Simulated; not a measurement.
## Calculated with an electronic-structure code: NaLuS$_{2}$, vacancy hop by nudged elastic band

Run with:

```bash
dft run input.yaml --threads 4 --pin off --max-ram 8192MiB --backend cpu --events-out ev --progress --plain --runs-dir out
```

Input:

```yaml
crystal:
  lattice:
    - [7.8518514, -5.8e-07, -2.0e-07]
    - [-5.8888878, 10.19985461, -1.89e-06]
    - [0.0, -2.26663293, 6.67623145]
  atoms:
    - { symbol: Lu, position: [0.25151031, 0.00147765, 0.50356262] }
    - { symbol: Na, position: [0.00020568, 0.00241757, 0.00248405] }
    - { symbol: S, position: [0.11638061, 0.16159181, 0.72315764] }
    - { symbol: S, position: [0.37756208, 0.17271977, 0.27568784] }
    - { symbol: Lu, position: [0.2512214, 0.33454584, 0.50119467] }
    - { symbol: Na, position: [0.00144164, 0.33611118, 0.00110901] }
    - { symbol: S, position: [0.11975881, 0.49679582, 0.72339755] }
    - { symbol: S, position: [0.37801792, 0.50107197, 0.27183587] }
    - { symbol: Lu, position: [0.25154521, 0.67138729, 0.50740242] }
    - { symbol: Na, position: [0.00522632, 0.6688337, 0.0030804] }
    - { symbol: S, position: [0.12008251, 0.82772851, 0.72593405] }
    - { symbol: S, position: [0.38430051, 0.84080806, 0.2722575] }
    - { symbol: Lu, position: [0.75244391, 0.00371579, 0.50348909] }
    - { symbol: Na, position: [0.50282615, 0.00455798, 0.00481673] }
    - { symbol: S, position: [0.61901301, 0.16201819, 0.72309733] }
    - { symbol: S, position: [0.87689277, 0.17072872, 0.28273168] }
    - { symbol: Lu, position: [0.74924844, 0.33566921, 0.50053519] }
    - { symbol: Na, position: [0.50229331, 0.33387152, 0.00493669] }
    - { symbol: S, position: [0.62048949, 0.49455245, 0.72803697] }
    - { symbol: S, position: [0.87975212, 0.50566727, 0.27166121] }
    - { symbol: Lu, position: [0.75168189, 0.66708188, 0.49692537] }
    - { symbol: S, position: [0.62084009, 0.82641607, 0.72580998] }
    - { symbol: S, position: [0.88000779, 0.83735959, 0.27316551] }
kpoints:
  mp_grid: { grid: [2, 2, 2] }
magnetization:
  spin_polarized: false
scf:
  occupations: { method: fermi_dirac, width: 0.1 }
hamiltonian:
  pseudopotentials: { kind: paw }
  xc: pbe
basis:
  ecutwfc: 420
neb:
  images: 5
  relax_end_points: true
  climbing: true
  f_tol: 0.1
  max_iterations: 40
  order_check: false
  final_atoms:
    - { symbol: Lu, position: [0.25151031, 0.00147765, 0.50356262] }
    - { symbol: Na, position: [0.00020568, 0.00241757, 0.00248405] }
    - { symbol: S, position: [0.11638061, 0.16159181, 0.72315764] }
    - { symbol: S, position: [0.37756208, 0.17271977, 0.27568784] }
    - { symbol: Lu, position: [0.2512214, 0.33454584, 0.50119467] }
    - { symbol: Na, position: [0.00144164, 0.33611118, 0.00110901] }
    - { symbol: S, position: [0.11975881, 0.49679582, 0.72339755] }
    - { symbol: S, position: [0.37801792, 0.50107197, 0.27183587] }
    - { symbol: Lu, position: [0.25154521, 0.67138729, 0.50740242] }
    - { symbol: Na, position: [0.00522632, 0.6688337, 0.0030804] }
    - { symbol: S, position: [0.12008251, 0.82772851, 0.72593405] }
    - { symbol: S, position: [0.38430051, 0.84080806, 0.2722575] }
    - { symbol: Lu, position: [0.75244391, 0.00371579, 0.50348909] }
    - { symbol: Na, position: [0.49895415, -0.33427973, -0.0019999] }
    - { symbol: S, position: [0.61901301, 0.16201819, 0.72309733] }
    - { symbol: S, position: [0.87689277, 0.17072872, 0.28273168] }
    - { symbol: Lu, position: [0.74924844, 0.33566921, 0.50053519] }
    - { symbol: Na, position: [0.50229331, 0.33387152, 0.00493669] }
    - { symbol: S, position: [0.62048949, 0.49455245, 0.72803697] }
    - { symbol: S, position: [0.87975212, 0.50566727, 0.27166121] }
    - { symbol: Lu, position: [0.75168189, 0.66708188, 0.49692537] }
    - { symbol: S, position: [0.62084009, 0.82641607, 0.72580998] }
    - { symbol: S, position: [0.88000779, 0.83735959, 0.27316551] }
```

Origin of the cell: a database entry, scaled a little.

The cell is 2×3×1 cells of NaLuS2 with one Na taken out; atom 14 (Na) hops into the empty site, 3.96 Å away before the end points are relaxed. All atoms were shaken by about 0.02 Å first.

Output (shortened):

```
SCF iter   1: F=—  HF=-106691.883337 eV  Δρ=1.21e-3  dr2=1.31e-2  defer=5
SCF iter   2: F=—  HF=-106691.875409 eV  Δρ=7.69e-4  dr2=3.35e-3  defer=35
SCF iter   3: F=—  HF=-106691.874090 eV  Δρ=5.00e-4  dr2=1.24e-3  defer=35
[… 2 lines left out …]
SCF iter   6: F=—  HF=-106691.873700 eV  Δρ=1.70e-5  dr2=2.67e-6  defer=35
SCF iter   7: F=—  HF=-106691.873700 eV  Δρ=7.24e-6  dr2=5.11e-7  defer=35
SCF iter   8: F=-106691.873699 eV  HF=-106691.873699 eV  Δρ=2.76e-6  dr2=6.06e-8
NEB iter   1: max|band force component| = 2.351e0 eV/Å  barrier→ = 1.5340 eV  barrier← = 1.5338 eV  Δτ_max = 0.1544 Å  (70 SCF iters)
NEB iter   2: max|band force component| = 7.688e-1 eV/Å  barrier→ = 1.0140 eV  barrier← = 1.0138 eV  Δτ_max = 0.0749 Å  (50 SCF iters)
NEB iter   3: max|band force component| = 1.565e-1 eV/Å  barrier→ = 0.8898 eV  barrier← = 0.8896 eV  CI = image 3  Δτ_max = 0.0263 Å  (45 SCF iters)
NEB iter   4: max|band force component| = 4.203e-2 eV/Å  barrier→ = 0.8755 eV  barrier← = 0.8754 eV  CI = image 3  Δτ_max = 0.0000 Å  (43 SCF iters)
--- NEB band (7 images, 4 band iterations, 208 SCF iterations, 66 more in tests of the images' electronic states and relaxations of end points) ---
  forward barrier  = 0.875542 eV
  backward barrier = 0.875353 eV
  lagrangian_above_aufbau_ev (what the smearing adds, to first order; not taken off the barriers): saddle image -0.111374 eV, end points -0.105281 and -0.105269 eV
  climbing image's point = of an order that was not read
  energies are F+E_penalty+E_count in eV, relative to image 0
  image     s (Å)  Δ vs image 0  max|band force component| (eV/Å)
      0    0.0000      0.000000                                 —
      1    0.6427      0.201707                          3.221e-2
      2    1.2854      0.634448                          3.198e-2
  *   3    1.9280      0.875542                          4.203e-2
      4    2.5715      0.633715                          3.181e-2
      5    3.2150      0.200563                          3.221e-2
      6    3.8586      0.000189                                 —
```

The converged band:

```json
{"image": "0", "path over all atoms (Å)": "0.00", "ΔF (eV)": "0.000", "Na x": "3.96", "y": "-0.05", "z (Å)": "0.01"}
{"image": "1", "path over all atoms (Å)": "0.64", "ΔF (eV)": "0.202", "Na x": "4.26", "y": "-0.59", "z (Å)": "0.00"}
{"image": "2", "path over all atoms (Å)": "1.29", "ΔF (eV)": "0.634", "Na x": "4.58", "y": "-1.13", "z (Å)": "0.00"}
{"image": "3", "path over all atoms (Å)": "1.93", "ΔF (eV)": "0.876", "Na x": "4.90", "y": "-1.69", "z (Å)": "0.01"}
{"image": "4", "path over all atoms (Å)": "2.57", "ΔF (eV)": "0.634", "Na x": "5.23", "y": "-2.25", "z (Å)": "0.01"}
{"image": "5", "path over all atoms (Å)": "3.22", "ΔF (eV)": "0.201", "Na x": "5.55", "y": "-2.80", "z (Å)": "0.01"}
{"image": "6", "path over all atoms (Å)": "3.86", "ΔF (eV)": "0.000", "Na x": "5.85", "y": "-3.34", "z (Å)": "0.01"}
```

Highest image (3), forces in eV/Å:

```xyz
23
Lattice="7.852 0.000 0.000 -5.889 10.200 0.000 0.000 -2.267 6.676" Properties=species:S:1:pos:R:3:forces:R:3 pbc="T T T" image=3
Lu    1.909   -1.107    3.443   -0.018    0.042    0.032
Na    0.118    0.006    0.006    0.025    0.001    0.011
S    -0.040    0.031    4.901    0.001   -0.004   -0.023
S     1.926    1.131    1.921   -0.006   -0.020   -0.003
Lu   -0.001    2.299    3.381    0.025   -0.020   -0.004
Na   -1.964    3.407    0.007    0.000    0.000    0.000
S    -1.991    3.423    4.835    0.006    0.007   -0.006
S     0.007    4.490    1.853    0.011    0.007    0.005
Lu   -1.939    5.611    3.311   -0.003    0.005    0.021
Na   -4.047    6.808    0.008   -0.025   -0.001   -0.011
S    -3.912    6.739    4.826    0.005   -0.001   -0.018
S    -2.105    7.909    2.090    0.017    0.008    0.006
Lu    5.861   -1.063    3.378    0.003   -0.005   -0.021
Na    4.905   -1.694    0.006    0.000    0.000   -0.001
S     3.916    0.058    4.836   -0.011   -0.008   -0.005
S     5.914    1.125    1.854   -0.006   -0.007    0.007
Lu    3.924    2.249    3.308   -0.025    0.019    0.004
Na    1.961    3.407    0.007    0.000    0.000    0.000
S     1.996    3.416    4.769    0.007    0.020    0.004
S     3.963    4.516    1.788   -0.001    0.004    0.024
Lu    2.013    5.654    3.247    0.018   -0.042   -0.033
S     0.139    6.838    4.600   -0.017   -0.008   -0.004
S     1.945    8.008    1.864   -0.004    0.001    0.017
```

Barrier of this path: 0.88 eV forwards, 0.88 eV backwards, after 4 band iterations.

Caveats: no moments, though an odd count or open d shells may carry them; no spin-orbit coupling, though heavy elements are present; the k mesh is coarse if the cell is a metal; a small cell with a neutral vacancy and no spin, whose shape can make like sites unlike; the cell is held at a rescaled volume, and strain moves barriers; the hop was drawn among near neighbours and need not be the easiest path; few images and a loose tolerance, and neither the top nor the ends were tested for their order.

It ran for 7.2 min on 4 threads of Intel(R) Xeon(R) Platinum 8259CL CPU @ 2.50GHz (Skylake/Cascade Lake), on a shared host, peak memory 3.5 GiB, from the program's own first density.
